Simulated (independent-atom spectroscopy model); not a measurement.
Simulated survey. Each area is atoms × Dirac-Hartree-Slater cross section × dipole angular factor (unpolarised light) × TPP-2M mean free path, with flat transmission and tabulated elemental binding energies, so there are no chemical shifts. The TPP-2M gap parameter is set to 0, which shortens the paths if the solid is an insulator. At this photon energy non-dipole terms are ignored and TPP-2M is extrapolated. Listed are full shells bound by more than 14 eV, with kinetic energy above 150 eV and area above 1 % of the strongest (a doublet is listed only if both partners pass the cuts on binding and kinetic energy, and then whole if its stronger partner passes 1 %); Auger lines and the 2s levels of N, O and F are left out, and shallow levels are bands in real solids. Conditions: photon energy 9251.7 eV, 60° between source and analyser; density 4.731 g/cm³.

Task: Every element of the compound shows at least one peak. Which elements are present, and in what ratio?

```tsv
binding energy (eV)	relative intensity
63.5	1.2
66.2	2.6
68.0	1.4
110.8	6.7
532.0	10.1
852.7	18.4
870.0	10.0
1008.6	42.5
1070.8	18.3
8333.0	100.0
```

In this model the signal per atom, relative to the largest, is 0.183 for the peak at 1070.8, 1.00 for the peak at 8333.0, 0.0504 for the peak at 532.0.

Result: NaNiO₂. Assignments: 63.5 Na 2s, 66.2 Ni 3p3/2, 68.0 Ni 3p1/2, 110.8 Ni 3s, 532.0 O 1s, 852.7 Ni 2p3/2, 870.0 Ni 2p1/2, 1008.6 Ni 2s, 1070.8 Na 1s, 8333.0 Ni 1s. Intensity over signal per atom gives Na 18.3/0.183 ≈ 100, Ni 100.0/1.00 ≈ 100, O 10.1/0.0504 ≈ 200, in the ratio 1 : 1 : 2.
